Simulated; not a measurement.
AlGa₃N₄ in space group P3m1 (No. 156; Pearson symbol hP8) at seven volumes, the unnamed program at the PBE level (PAW), shape and atoms relaxed at each. One row is withheld.

```json
[
 {"V (Å³/atom)": "10.447", "P (GPa)": "20.51", "gap on the k-mesh (eV)": "2.77"},
 {"V (Å³/atom)": "10.791", "P (GPa)": "12.56", "gap on the k-mesh (eV)": "2.56"},
 {"V (Å³/atom)": "11.136", "P (GPa)": "?", "gap on the k-mesh (eV)": "?"},
 {"V (Å³/atom)": "11.480", "P (GPa)": "0.01", "gap on the k-mesh (eV)": "2.14"},
 {"V (Å³/atom)": "11.825", "P (GPa)": "-4.92", "gap on the k-mesh (eV)": "1.94"},
 {"V (Å³/atom)": "12.169", "P (GPa)": "-9.13", "gap on the k-mesh (eV)": "1.75"},
 {"V (Å³/atom)": "12.513", "P (GPa)": "-12.70", "gap on the k-mesh (eV)": "1.57"}
]
```

Fit the shown pressures and predict the withheld one.

P = (3/2)B₀(x^(7/2) − x^(5/2))[1 + (3/4)(B′ − 4)(x − 1)] with x = (V₀/V)^(2/3). Least squares on the six rows gives V₀ = 11.481 Å³/atom, B₀ = 177 GPa, B′ = 4.30. At V = 11.136, x = 1.0205 and P = 5.77 GPa. The run itself gave 5.79 GPa.

Do the same for the gap.

A parabola in y = ln(V/V₀) gives E_g = 2.14 + (-6.7)y + (0)y² eV; at y = -0.0305 that is 2.34 eV. The run gave 2.34 eV.

The start of the workflow was typed in or built on a structure type; neither database checked (COD, Materials Project) lists it. Whether it is the stable phase at ambient conditions was not checked. Symmetry was held in the PBE relaxation; its stability against distortions is not shown here. Spin–orbit coupling is left out wherever it is not named.

Potentials: the earlier of the program's two PAW sets.
